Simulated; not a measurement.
**PbO, one structure, two calculations**

Cell: a COD entry.

```xyz
4
Lattice="3.9744 0.0000 0.0000 0.0000 3.9744 0.0000 0.0000 0.0000 5.0220" Properties=species:S:1:pos:R:3 pbc="T T T"
Pb    0.0000    1.9872    1.1807
Pb    1.9872    0.0000    3.8413
O     0.0000    0.0000    0.0000
O     1.9872    1.9872    0.0000
```

Atom numbers follow the list; atoms alike are taken as one site, whose name carries the number of the first.

First run. Level of theory: DFT, PBE, plane waves and PAW, scalar-relativistic, 420 eV cutoff, Γ-centred 8×8×7 k-points, Fermi–Dirac smearing 0.01 eV.

```csv
site,atom,V_zz (10²¹ V/m²),η
Pb,1,-22.7,0.00
O,3,-0.29,0.00
```

Second run. The same atoms and settings, except that the functional is r2SCAN and the cutoff is 500 eV.

**Question.** What does the second run give?

**Answer.** 

| site | atom | V_zz | η | change of V_zz |
| --- | --- | --- | --- | --- |
| Pb | 1 | -25.5 | 0.00 | -2.79 |
| O | 3 | -0.25 | 0.00 | +0.04 |

The largest change of V_zz is on Pb, from -22.7 to -25.5. In per cent, |V_zz| changes by +12 on Pb (all sites that start above 0.5).

Spin–orbit coupling is left out, which by the program's warning shifts gradients at and beside heavy atoms such as Pb by some per cent, and by up to a factor of two.
For the first run: At this cell the principal stresses reach 5 GPa in size with PBE, which can matter for small gradients. The largest force is 0.5 eV/Å, so the atoms aren't at the calculated equilibrium and relaxing them would move these values.
For the second run: The values hang on the deposited positions: relaxing the atoms moves V_zz on O from -0.25 to -0.16.

Run times: 3 timed runs behind this (inputs of 4 atoms) took 18 s to 1.8 min of wall time each, on one thread of Arm Neoverse N1. Launch command: `dft run input.yaml --threads 1 --pin off --max-ram 3072MiB --backend cpu --events-out ev --progress --plain --runs-dir out`. The hosts were shared, and the program was a development build.
